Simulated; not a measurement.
GdCo₃B₂:
```xyz
6
Lattice="5.0579 0.0000 0.0000 -2.5290 4.3803 0.0000 0.0000 0.0000 2.9325" Properties=species:S:1:pos:R:3 pbc="T T T"
Gd     0.0000     0.0000     0.0000
B      0.0000     2.9202     0.0000
B      2.5290     1.4601     0.0000
Co     2.5290     0.0000     1.4662
Co     1.2645     2.1901     1.4662
Co    -1.2645     2.1901     1.4662
```
Starting moments (μB, in the order of the atoms Gd B B Co Co Co): 7.4 0.0 0.0 -0.5 -0.5 -0.5.

Relaxed with r²SCAN. Special points in fractions of this cell's reciprocal vectors: Γ (0.000, 0.000, 0.000); M (0.500, 0.000, 0.000); K (0.333, 0.333, 0.000); A (0.000, 0.000, 0.500); L (0.500, 0.000, 0.500); H (0.333, 0.333, 0.500).

Question: List the band energies nearest the Fermi level at these points for r²SCAN (plane waves, PAW).

Answer: In eV from the Fermi level; about four levels below and three above (degenerate sets whole), none deeper than 8.9 eV; points with the same levels are listed once.

```csv
k,below,above
Γ ↑,-0.73 -0.73 -0.69 -0.69 -0.45,0.80 0.90 2.01 2.01
M ↑,-1.18 -1.16 -0.55 -0.46,0.39 1.61 1.71
K ↑,-1.07 -0.91 -0.91 -0.21,0.43 1.64 1.64
A ↑,-1.24 -1.24 -0.87 -0.40 -0.40,0.38 0.68 0.68
L ↑,-1.32 -1.11 -0.91 -0.43,0.01 0.41 0.61
H ↑,-1.10 -1.10 -0.72 -0.72 -0.71,0.14 0.34 0.48 0.48
Γ ↓,-0.95 -0.95 -0.79 -0.24 -0.24,0.19 1.20 1.20
M ↓,-1.44 -1.44 -1.18 -0.88,0.97 1.18 1.69
K ↓,-1.25 -1.25 -1.25 -1.13,1.16 1.41 1.41
A ↓,-0.89 -0.89 -0.61 -0.61,0.20 2.53 2.64 2.64
L ↓,-0.98 -0.83 -0.73 -0.29,1.33 2.04 2.56
H ↓,-1.09 -1.01 -1.01 -0.15,1.71 2.42 2.42
```

Space group P6/mmm. The workflow started from an entry of the Crystallography Open Database (COD). Whether it is the stable phase at ambient conditions was not checked. Symmetry was held in the r²SCAN relaxation; its stability against distortions is not shown here. The final state is ferrimagnetic, with the Co moments opposite to that of Gd, and is not a proven ground state. The 4f shell is in the valence, and the state reached may lie above the lowest one. The program gave a warning on the electronic state, which may not be the lowest. No Hubbard U is applied. Scalar-relativistic: spin–orbit coupling is off unless named, which matters more the heavier the elements.

Potentials: the later of the program's two PAW sets.
